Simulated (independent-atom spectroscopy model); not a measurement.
# X-ray fluorescence of Sm₄S₃N₂

Material: Sm₄S₃N₂, density 5.985 g/cm³ (from a cell in the Crystallography Open Database). Calculated with the Sherman equation for a thick sample under monochromatic light: primary fluorescence only, ideal detector. Only a fixed set of main lines is modelled (Kα, Kβ; from Sc Lℓ, Lη, Lα, Lβ1-4,6,15, Lγ1-3; from Gd Mα and Mβ, which are rough), and Siegbahn partners within 80 eV are merged at their weighted mean. Lines under 1 keV or 0.3 % are left out.

Input settings:

```yaml
task: "xrf"
elements: ["Sm", "S", "N"]
counts: [4, 3, 2]
density: 5.985   # g/cm^3
photon_energy: 8.048   # keV
incidence_angle: 30   # deg
take_off_angle: 60   # deg
```

Conditions: 8.048 keV photons, incidence 30°, take-off 60° from the surface.

```tsv
energy (keV)	assignment	relative intensity	depth (μm)
2.307	S Kα1,2	1.5	0.57
4.993	Sm Lℓ	3.7	1.5
5.589	Sm Lη	1.4	1.6
5.633	Sm Lα1,2	100.0	1.6
6.196	Sm Lβ4	5.9	1.7
6.206	Sm Lβ1	58.9	1.7
6.317	Sm Lβ3	8.7	1.8
6.370	Sm Lβ6	1.0	1.8
6.587	Sm Lβ2,15	18.3	1.8
7.183	Sm Lγ1	8.7	1.5
7.482	Sm Lγ2,3	2.8	1.4
```

The depth is the 1/e sampling depth of each line in this geometry.

No peak is listed for N: its lines are not excited, lie outside the range or fall under the cut.
